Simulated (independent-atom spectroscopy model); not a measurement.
**Microprobe k-ratios of LaBiSe₂O**

Material: LaBiSe₂O, density 6.766 g/cm³ (from a DFT-relaxed cell). k-ratios are calculated against notional pure-element standards by Monte Carlo with 8000 tracks; absorption is included, secondary fluorescence is not, and H to Be give no line. Absorption of lines under 1 keV comes from tables that are poor there, so their k-ratios are uncertain by tens of per cent; lines near an edge of the matrix are ill-defined too.

Input settings:

```yaml
task: "epma"
elements: ["La", "Bi", "Se", "O"]
counts: [1, 1, 2, 1]
density: 6.766   # g/cm^3
beam_energy: 20.0   # keV
take_off_angle: 40   # deg
```

Beam 20 keV at normal incidence, take-off angle 40°.

```
 line  mass share (%)  k-ratio  k / mass fraction  escaping fraction  mean depth (nm)
La Lα            26.6    0.237               0.89               0.81              380
Bi Mα            40.1    0.313               0.78               0.59              420
Se Lα            30.3    0.170               0.56               0.34              440
 O Kα             3.1   0.0102               0.33               0.13              470
```

Run: 1.0 s of CPU time on 1 thread of Intel(R) Xeon(R) Processor @ 2.60GHz (shared host), peak memory 0.87 GiB. The time includes the standards where they had not yet been cached.
